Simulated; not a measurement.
Input file for the program:

Input:
```yaml
crystal:
  lattice:
    - [2.1201158015, 0.7491386876, -19.5410742041]
    - [2.121904715, 6.8340477169, 0.0]
    - [4.2437287608, 0.0, 0.0]
  atoms:
    - { symbol: Bi, position: [0.9972209231, 0.3448191592, 0.8289796216] }
    - { symbol: Bi, position: [0.0027790769, 0.6551808408, 0.1710203784] }
    - { symbol: Bi, position: [0.5028487446, 0.8439485011, 0.826604802] }
    - { symbol: Bi, position: [0.4971512554, 0.1560514989, 0.173395198] }
    - { symbol: Bi, position: [0.1515963711, 0.2639904938, 0.7922182385] }
    - { symbol: Bi, position: [0.8484036289, 0.7360095062, 0.2077817615] }
    - { symbol: Bi, position: [0.3479262871, 0.8035510373, 0.924166331] }
    - { symbol: Bi, position: [0.6520737129, 0.1964489627, 0.075833669] }
    - { symbol: Br, position: [0.8149205571, 0.4602914752, 0.8623157346] }
    - { symbol: Br, position: [0.1850794429, 0.5397085248, 0.1376842654] }
    - { symbol: Br, position: [0.374573076, 0.5178894307, 0.5537271887] }
    - { symbol: Br, position: [0.625426924, 0.4821105693, 0.4462728113] }
    - { symbol: Br, position: [0.8823375481, 0.0106858173, 0.5534299708] }
    - { symbol: Br, position: [0.1176624519, 0.9893141827, 0.4465700292] }
    - { symbol: Br, position: [0.3147488497, 0.0863399538, 0.2993813742] }
    - { symbol: Br, position: [0.6852511503, 0.9136600462, 0.7006186258] }
kpoints:
  mp_grid: { grid: [2, 4, 7] }
hamiltonian:
  xc: r2scan
  dispersion: d4
  pseudopotentials: { kind: paw }
scf:
  occupations: { method: gaussian, width: 0.01 }
relax:
  f_tol: 0.002
  max_steps: 60
  cell: { stress_tol: 0.004 }
output: { eigenvalues: true }
```

Output (shortened):

```
Pseudopotential: Bi, paw, valence charge 15
Pseudopotential: Br, paw, valence charge 7
Functional definition: r2SCAN
Crystal: 16 atoms, lattice volume = 566.727 Å³
Basis set: ecut = 500 eV, 14325 PW (Γ), exchange–correlation on 576×216×128 points (64 copies of the dense FFT grid, shifted against one another)
Bands: 106, of which v1, the nominal top of the filled ones, is band 88 counted from 1 (87 counted from 0)
Symmetry: 2 space group operations
Space group: P-1 (ITA 2), of the structure as read, at distance tolerance 8.3e-5 Å
k-points: 30 of 56
SCF 1 converged in 7 iterations: F = -121641.884483 eV  dr2 = 7.80e-8
relax step   1: F+E_penalty+E_count = -121641.88448342 eV  Δ(F+E_penalty+E_count) = +0.000e0 eV  max|allowed force component| = 1.933e-3 eV/Å  Δτ_max = 0.0000 Å  P = -0.007 GPa  Ω = 566.727 Å³  (7 SCF iters, dr2 threshold 1.00e-7 eV, accepted)
Crystal: 16 atoms, lattice volume = 566.479 Å³
Basis set: ecut = 500 eV, 14315 PW (Γ), exchange–correlation on 576×216×128 points (64 copies of the dense FFT grid, shifted against one another)
SCF 2 converged in 6 iterations: F = -121641.884533 eV  dr2 = 3.38e-10
relax step   2: F+E_penalty+E_count = -121641.88453273 eV  Δ(F+E_penalty+E_count) = -4.931e-5 eV  max|allowed force component| = 3.381e-3 eV/Å  Δτ_max = 0.0014 Å  P = +0.002 GPa  Ω = 566.479 Å³  energy of the carried Pulay correction = +3.490e-5 eV  (6 SCF …
Crystal: 16 atoms, lattice volume = 566.623 Å³
Basis set: ecut = 500 eV, 14331 PW (Γ), exchange–correlation on 576×216×128 points (64 copies of the dense FFT grid, shifted against one another)
SCF 3 converged in 6 iterations: F = -121641.884519 eV  dr2 = 1.01e-10
relax step   3: F+E_penalty+E_count = -121641.88451885 eV  Δ(F+E_penalty+E_count) = +1.388e-5 eV  max|allowed force component| = 5.713e-4 eV/Å  Δτ_max = 0.0011 Å  P = +0.002 GPa  Ω = 566.623 Å³  energy of the carried Pulay correction = +1.481e-5 eV  (6 SCF …
Crystal: 16 atoms, lattice volume = 566.623 Å³
SCF 4 converged in 6 iterations: F = -121641.884501 eV  dr2 = 1.76e-13
relax step   4: F+E_penalty+E_count = -121641.88450116 eV  Δ(F+E_penalty+E_count) = +1.769e-5 eV  max|allowed force component| = 5.722e-4 eV/Å  Δτ_max = 0.0000 Å  P = +0.002 GPa  Ω = 566.623 Å³  stress off target by 3.58e-3 GPa  SCF on the basis re-selected …
SCF converged after 6 iterations
Stability not checked: this state was not tested for a lower state beside it, because too few of the mixer's solves of this state at the end of the SCF gave a …
Free energy (F): -121641.884501 eV
Harris-Foulkes:  -121641.884501 eV  (|F-HF|=1.46e-11)
Internal energy: -121641.884501 eV  (E = F + TS)
E sigma→0 (E₀):  -121641.884501 eV
Fermi energy:    6.109852 eV
--- Per-component energies (eV) ---
  E_band       = -1458.950473
  E_kinetic    = 3473.188737
  E_local      = -17128.054191  (includes V_loc(G=0)·N_el)
  E_nonlocal   = 5053.700441
  E_hartree    = 5811.334179
  E_xc         = -3129.119856
  E_vxc        = -2161.891699  (∫ρ·V_xc dr)
  E_paw        = -103670.295984  (= ΣΔE_a)
  E_vpaw       = -2450.867546  (= ΣTr[D̂ρ^β])
  E_aug_tail   = -0.002253  (compensation charges beyond the density's cutoff)
  E_vtau       = 132.307677  (kinetic-family band-sum trace: ∫τ·v_τ [+ j·A + Jᵃ·Aᵃ] dr)
  E_ewald      = -12056.477606
  E_disp       = -1.896796  (pairwise vdW)
  E_core_change = 5.738828  (= ΣΔE_core)
  E_smearing   =  0.000000  (= −TS)
  E_closure    = 0.000000  (closes the sum)
  Σ components = -121641.884501   (vs F -121641.884501, Δ=0.00e0)
--- Forces (eV/Å), atoms counted from 1 ---
  atom   1  Bi     0.00002038    -0.00057220    -0.00022169
  atom   2  Bi    -0.00002038     0.00057220     0.00022169
  atom   3  Bi     0.00001683    -0.00034820    -0.00000423
  atom   4  Bi    -0.00001683     0.00034820     0.00000423
  atom   5  Bi     0.00020605     0.00011350     0.00040556
  atom   6  Bi    -0.00020605    -0.00011350    -0.00040556
  atom   7  Bi     0.00012365     0.00013979    -0.00008344
  atom   8  Bi    -0.00012365    -0.00013979     0.00008344
  atom   9  Br     0.00011243    -0.00031360    -0.00010209
  atom  10  Br    -0.00011243     0.00031360     0.00010209
  atom  11  Br    -0.00008452    -0.00013380     0.00020323
  atom  12  Br     0.00008452     0.00013380    -0.00020323
  atom  13  Br     0.00012646     0.00031584     0.00018485
  atom  14  Br    -0.00012646    -0.00031584    -0.00018485
  atom  15  Br    -0.00005263     0.00053754    -0.00035514
  atom  16  Br     0.00005263    -0.00053754     0.00035514
  max |Σ_I F_I| component: 0.00e0 eV/Å
--- Stress (GPa, compression-positive) ---
        0.002087       0.000076      -0.000174
        0.000076       0.003563      -0.000236
       -0.000174      -0.000236      -0.000568
  P = ⅓ Tr σ = 0.0017 GPa (0.017 kbar)
--- Band table (eV; the first three rows and the last of 30) ---
  k-point 0: bands = ["-18.4005", "-18.4004", "-18.3979", "-18.3979", "-18.3897", "-18.3897", "-18.3864", "-18.3864", "-18.1943", "-18.1939", "-18.1830", "-18.1825", "-18.1793", "-18.1789", "-18.1675", "-18.1670", "-18.1601", "-18.1591", "-18.1421", …
  k-point 1: bands = ["-18.4022", "-18.4022", "-18.3976", "-18.3976", "-18.3907", "-18.3907", "-18.3869", "-18.3868", "-18.1942", "-18.1938", "-18.1839", "-18.1835", "-18.1791", "-18.1788", "-18.1685", "-18.1681", "-18.1578", "-18.1569", "-18.1399", …
  k-point 2: bands = ["-18.4120", "-18.4120", "-18.4002", "-18.4002", "-18.3913", "-18.3913", "-18.3806", "-18.3806", "-18.1937", "-18.1935", "-18.1861", "-18.1859", "-18.1787", "-18.1785", "-18.1706", "-18.1704", "-18.1525", "-18.1518", "-18.1347", …
  k-point 29: bands = ["-18.4197", "-18.4197", "-18.4078", "-18.4078", "-18.3863", "-18.3863", "-18.3756", "-18.3756", "-18.1934", "-18.1933", "-18.1878", "-18.1877", "-18.1784", "-18.1783", "-18.1723", "-18.1722", "-18.1480", "-18.1477", "-18.1304", …
--- Relaxed structure (3 steps of the walk, 3 accepted, 1 SCFs on fresh bases) ---
  F+E_penalty+E_count = -121641.88450116 eV   max|allowed force component| = 5.722e-4 eV/Å   (the final SCF, on the basis selected at the relaxed cell)
  cell:  # Å, volume = 566.6227 Å³
    - [2.119381049827711, 0.749024794687281, -19.542301068371156]
    - [2.120932219535242, 6.835398045547374, 6.587166362910877e-5]
    - [4.2418393419040745, -1.7243091436928877e-5, -4.608843457892287e-5]
  atoms:
    - { symbol: Bi, position: [0.9972314054534442, 0.34480885687794727, 0.8289776909599894] }
    - { symbol: Bi, position: [0.0027685945465555912, 0.6551911431220525, 0.1710223090400106] }
    - { symbol: Bi, position: [0.5028223031146084, 0.8439268349597828, 0.8266264285404898] }
    - { symbol: Bi, position: [0.4971776968853913, 0.15607316504021687, 0.17337357145951007] }
    - { symbol: Bi, position: [0.15161591342172984, 0.264053251454341, 0.7921882939617674] }
    - { symbol: Bi, position: [0.8483840865782698, 0.735946748545659, 0.2078117060382324] }
    - { symbol: Bi, position: [0.3478941130512342, 0.8036440077391324, 0.9241899701231759] }
    - { symbol: Bi, position: [0.6521058869487656, 0.19635599226086725, 0.07581002987682411] }
    - { symbol: Br, position: [0.8149170339737961, 0.4602518114055841, 0.8623378680422495] }
    - { symbol: Br, position: [0.1850829660262037, 0.5397481885944155, 0.13766213195774993] }
    - { symbol: Br, position: [0.3744959399394359, 0.5179607876099617, 0.5537710035090659] }
    - { symbol: Br, position: [0.6255040600605638, 0.48203921239003794, 0.44622899649093367] }
    - { symbol: Br, position: [0.882274734771366, 0.010715699202816911, 0.5534481573128516] }
    - { symbol: Br, position: [0.11772526522863387, 0.9892843007971828, 0.44655184268714815] }
    - { symbol: Br, position: [0.3147710283195669, 0.08652025719958337, 0.29933387167274494] }
    - { symbol: Br, position: [0.6852289716804327, 0.9134797428004163, 0.7006661283272552] }
```

Cost: roughly 17 core-minutes on shared cores.

Space group C2/m. The workflow started from a Materials Project entry (that database holds measured and hypothetical structures alike); the Crystallography Open Database files this formula in space group No. 12, but the cells were not matched. Its standing as an ambient phase is unchecked. Symmetry was held in the r²SCAN+D4 relaxation; its stability against distortions is not shown here. Point labels and valley counts follow the cell and symmetry of the run, lower than the named group. Scalar-relativistic: spin–orbit coupling is off unless named, which matters more the heavier the elements.

Potentials: the later of the program's two PAW sets.

The program is a plane-wave DFT code.
